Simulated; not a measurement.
Al₂HgSe₄:
```
CELL_PARAMETERS angstrom
     -2.90468     2.90468     5.41126
      2.90468    -2.90468     5.41126
      2.90468     2.90468    -5.41126
ATOMIC_POSITIONS crystal
  Al 0.25000 0.75000 0.50000
  Al 0.50000 0.50000 0.00000
  Hg 0.00000 0.00000 0.00000
  Se 0.13158 0.59014 0.99708
  Se 0.40986 0.40694 0.54144
  Se 0.59306 0.13449 0.00292
  Se 0.86551 0.86842 0.45856
```

Relaxed with r²SCAN. Special points in fractions of this cell's reciprocal vectors: Γ (0.000, 0.000, 0.000); X (0.000, 0.000, 0.500); P (0.250, 0.250, 0.250); N (0.000, 0.500, 0.000); M (0.500, 0.500, -0.500); S (0.322, 0.678, -0.322); S0 (-0.322, 0.322, 0.322); R (-0.144, 0.144, 0.500); G (0.500, 0.500, -0.144).

Q: List the band energies nearest the valence-band maximum at these points for DFT-r²SCAN with spin–orbit coupling with PAW potentials.

A: In eV from the valence-band maximum; about four levels below and three above (degenerate sets whole), none deeper than 8.9 eV; points with the same levels are listed once.

```
k                    below                above
-  -----------------------  -------------------
Γ    -0.06 -0.06 0.00 0.00  1.82 1.82 3.51 3.51
X  -0.33 -0.33 -0.21 -0.21  2.25 2.25 4.00 4.00
P  -0.56 -0.47 -0.38 -0.38  2.51 2.52 4.20 4.20
N  -0.69 -0.69 -0.28 -0.28  3.62 3.62 4.69 4.69
M  -0.69 -0.69 -0.57 -0.57  2.57 2.57 3.52 3.52
S  -0.52 -0.46 -0.25 -0.19       3.39 3.42 3.97
R  -0.57 -0.52 -0.27 -0.25       2.61 2.62 4.19
```

Space group I-4. The first step of the workflow began from a Materials Project structure, measured or hypothetical; the Crystallography Open Database files this formula in space group No. 82, but the cells were not matched. Its standing as an ambient phase is unchecked. The cell was relaxed with r²SCAN under the symmetry of its start; its stability against distortions is not shown here.

Potentials: the later of the program's two PAW sets.
